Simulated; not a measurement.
Here is the system:

Relaxed TiC (rock salt):

```yaml
crystal:
  lattice:
    - [0.00000, 4.29324, 4.29324]
    - [2.14662, 0.00000, 2.14662]
    - [2.14662, 2.14662, 0.00000]
  atoms:
    - { symbol: Ti, position: [0.00000, 0.00000, 0.00000] }
    - { symbol: Ti, position: [0.50000, 0.00000, 0.00000] }
    - { symbol: C, position: [0.25000, 0.50000, 0.50000] }
    - { symbol: C, position: [0.75000, 0.50000, 0.50000] }
```

A phonon eigenvector at L = (0.5, 0.0, 0.0) is frozen into this cell: atom i moves by Q times the vector below, so Q is the largest atomic displacement, in Å. The cell is held. (q is in reciprocal vectors of the primitive cell; the cell shown is doubled to hold the pattern.)

```json
[
 {"atom": "Ti1", "x": "-0.577", "y": "0.577", "z": "0.577"},
 {"atom": "Ti2", "x": "0.577", "y": "-0.577", "z": "-0.577"}
]
```

Atoms not listed stay in place.

Calculation: PBEsol (plane waves to 420 eV, PAW, scalar-relativistic). k mesh 19×19×19 (Γ-centred), Fermi-Dirac smearing 0.05 eV. Energies are smeared free energies. With partly filled bands, energies and forces of such displacements shift with the k mesh and the smearing. The relaxation of TiC began in Pnma and ended in this group. TiC is run without spin polarisation. TiC was relaxed with its symmetry unable to fall. The zero of ΔE is the undisplaced structure.

The scan covers Q from -0.280 to 0.280 Å in 13 points.

Q: Which space group does the distorted structure have?

A: R-3m (No. 166), lowered from Fm-3m.

Q: What is the energy change at Q = 0.280 Å?

A: 2771 meV/cell.

Q: What harmonic wavenumber does the curvature at Q = 0 give?

A: 461 cm⁻¹.

(A displaced cell: forces are minus the slopes of the energy, force constants its curvatures, and phonons follow from these.)
